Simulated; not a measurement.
AgI:
```
CELL_PARAMETERS angstrom
      4.32688     0.00000     0.00000
     -2.16344     3.74719     0.00000
      0.00000     0.00000    14.38143
ATOMIC_POSITIONS crystal
  Ag 0.00000 0.00000 0.32363
  Ag 0.00000 0.00000 0.82363
  Ag 0.66667 0.33333 0.42655
  Ag 0.33333 0.66667 0.92655
  I  0.00000 0.00000 0.01800
  I  0.00000 0.00000 0.51800
  I  0.66667 0.33333 0.23181
  I  0.33333 0.66667 0.73181
```

Relaxed with LDA. Special points in fractions of this cell's reciprocal vectors: Γ (0.000, 0.000, 0.000); M (0.500, 0.000, 0.000); K (0.333, 0.333, 0.000); A (0.000, 0.000, 0.500); L (0.500, 0.000, 0.500); H (0.333, 0.333, 0.500).

Q: List the band energies nearest the valence-band maximum at these points for DFT-LDA with PAW potentials.

A: In eV from the valence-band maximum; about four levels below and three above (degenerate sets whole), none deeper than 8.9 eV; points with the same levels are listed once.

```tsv
k	below	above
Γ	-0.29 -0.29 -0.28 0.00 0.00	1.25 2.91 3.15
M	-1.29 -1.15 -0.63 -0.15	2.43 2.74 3.92
K	-1.55 -1.55 -1.14 -0.83 -0.83	3.40 3.80 3.80
A	-0.10 -0.10 -0.10 -0.10	2.04 2.04 3.36 3.36
L	-1.38 -1.38 -0.36 -0.36	2.92 2.92 3.49 3.49
H	-1.48 -1.48 -0.71 -0.71	3.35 3.35 3.90 3.90
```

Space group P6_3mc. The first step of the workflow began from a Materials Project structure, measured or hypothetical. Its sites differ from those of the usual phase in this space group: another stacking or structure type. The LDA relaxation kept the symmetry of its start; its stability against distortions is not shown here. The run is not spin-polarised. A crystal of weakly bound layers computed without a dispersion correction: the cell and the soft elastic constants depend strongly on that. Spin–orbit coupling is left out wherever it is not named.

Potentials: the earlier of the program's two PAW sets. The files were generated under PBE; for other functionals the program regenerates the frozen cores, and for LDA and PBEsol the local potential too.
